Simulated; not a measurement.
Li₃LaBi₂ (P-3m1) from a database structure, relaxed with r2SCAN, was run in a plane-wave code under altered settings. All numbers are computed, without spin polarisation but where a row says otherwise.

```
CELL_PARAMETERS angstrom
4.73378 0.00000 0.00000
-2.36689 4.09958 0.00000
0.00000 0.00000 7.60288
ATOMIC_POSITIONS crystal
Li 0.66667 0.33333 0.35823
Li 0.33333 0.66667 0.64177
Li 0.00000 0.00000 0.50000
La 0.00000 0.00000 0.00000
Bi 0.66667 0.33333 0.74363
Bi 0.33333 0.66667 0.25637
```

The base run's other keys:
```yaml
kpoints:
  mp_grid: { grid: [6, 6, 2] }
hamiltonian:
  xc: hse06
scf:
  occupations: { method: fixed }
  n_extra_bands: 5
```

It takes 21 iterations with 2863 plane waves at 420 eV and 14 k points, and leaves a mean stress of -0.53 GPa. The gap over this mesh is 0.347 eV. It ran on 4 threads of Arm Neoverse N1, on a shared host.

Outcomes, with energy and stress as changes against the base:
```tsv
setting	outcome	ΔF (meV/atom)	Δ mean stress (GPa)	gap on the mesh (eV)	iterations	wall time
PBE hybrid, exx coeff 0.35, omega 0.2078 1/Å	converged	–	-0.2	0.479	23	93 s
basis.ecutwfc: 350	converged, warned	+1.8	0.0	0.346	23	67 s
```
A dash marks a value that wasn't obtained or can't be compared. Stress is positive in compression. The base took 90 s. The base's mesh is coarse for a hybrid, so its own values aren't converged.

- PBE hybrid, exx coeff 0.35, omega 0.2078 1/Å. That is 35 % exact exchange, screened with ω = 0.2078 1/Å, against HSE06's 25 % screened at 0.208 1/Å. The mean stress moves by -0.2 GPa and the gap on the mesh by +0.133 eV (to 0.479). Totals of different functionals aren't comparable.
- basis.ecutwfc: 350. 2189 plane waves in place of 2863. The free energy moves by +1.8 meV an atom, the mean stress by 0.0 GPa and the gap on the mesh by -0.001 eV (to 0.346). The basis is too small: these are errors of the cutoff. Warned: cutoff below recommended.

Spin-orbit coupling is left out; in compounds of Pb, Bi, Tl or Hg it can lower a gap by up to about 1 eV, split its edges or invert the bands.

The stress of a hybrid is loosely converged in these runs.

The meshes of the hybrids are coarse, so their gaps aren't converged to the digits shown.
